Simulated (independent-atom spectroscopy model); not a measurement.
# X-ray reflectivity of CuO / GaN

Model calculation of the specular X-ray reflectivity by Parratt recursion with Névot-Croce roughness and Henke factors; no beam divergence or background; θ is the grazing angle of incidence, not 2θ. Photon energy 10000 eV; layers from the top.

```
layer  density (g/cm³)  thickness (nm)  roughness of its top (nm)
  CuO             6.07            45.9                       0.81
  GaN             6.15       substrate                       0.56
```

```
θ (°)  log₁₀ R
 0.07    -0.02
 0.09    -0.03
 0.11    -0.04
 0.13    -0.04
 0.15    -0.05
 0.17    -0.07
 0.19    -0.08
 0.21    -0.10
 0.23    -0.13
 0.25    -0.18
 0.27    -0.33
 0.29    -0.67
 0.31    -0.95
 0.33    -1.16
 0.35    -1.34
 0.37    -1.54
 0.39    -1.61
 0.41    -1.81
 0.43    -1.94
 0.45    -1.98
 0.47    -2.16
 0.49    -2.28
 0.51    -2.29
 0.53    -2.43
 0.55    -2.60
 0.57    -2.59
 0.59    -2.67
 0.61    -2.86
 0.63    -2.90
 0.65    -2.90
 0.67    -3.06
 0.69    -3.20
 0.71    -3.17
 0.73    -3.23
 0.75    -3.43
 0.77    -3.48
 0.79    -3.44
 0.81    -3.57
 0.83    -3.76
 0.85    -3.72
 0.87    -3.73
 0.89    -3.92
 0.91    -4.05
 0.93    -3.97
 0.95    -4.03
 0.97    -4.26
 0.99    -4.30
 1.01    -4.22
 1.03    -4.35
 1.05    -4.58
```

The reflectivity stays below one half from 0.27° on. Away from its ends the grid shows 5 minima deeper than 0.02 in log₁₀ R, and log₁₀ R is -4.6 at 1.05°. Above the critical angle this step would barely resolve the fastest fringes.
